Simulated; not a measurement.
# A decomposition energy, worked out: CdIn2O2

The calculation used DFT PBE, scalar-relativistic, plane waves, PAW. All cells share a 420 eV cutoff and Γ-centred k meshes spaced at most about 0.3 Å⁻¹ (about 0.25 or finer for metals, 2π included). No spin polarisation.

The zero of energy is the elements' standard structures at the same level (O₂ as a molecule); no fitted shifts are applied.

All energies are static (0 K, no zero-point motion). No dispersion correction is applied, so the spacing and binding between layers, chains or molecules are poorly described (CdIn2O2 P-6m2).

A trial structure of CdIn2O2 (reached from: Sr2ZnP2 type (P-6m2); relaxed: space group P-6m2 (No. 187), a = 3.591 Å, c = 9.568 Å) has a formation energy of -0.616 eV/atom. At its composition the lowest mixture among the elements and 8 reference phases computed alike (others may be missing) consists of these:

```json
{"phase": "Cd (solid)", "source": "element", "ΔE_f (eV/atom)": "-0.006"}
{"phase": "In (solid)", "source": "element", "ΔE_f (eV/atom)": "-0.002"}
{"phase": "In2O3 (Ia-3)", "source": "Materials Project", "ΔE_f (eV/atom)": "-1.556"}
```

The lowest database cells of Cd (-0.006) and In (-0.002) lie slightly below the reference, hence the non-zero entries.

Question: Write the balanced decomposition and find its energy per atom, per formula unit and per mole of formula units.

Answer: Balancing Cd, In and O gives 3 CdIn2O2 → 3 Cd + 2 In + 2 In2O3. The left side holds 15 atoms, and the products take 3/15 (Cd), 2/15 (In) and 10/15 (In2O3) of them. The mixture therefore lies at 3/15 × (-0.006) + 2/15 × (-0.002) + 10/15 × (-1.556) = -1.039 eV/atom. The reaction energy is -1.039 − (-0.616) = -0.423 eV/atom. Times 5 atoms that is -2.115 eV per CdIn2O2, and times 96.485 it is -204 kJ per mole of CdIn2O2. Decomposition is downhill, so the trial structure is unstable against this mixture.
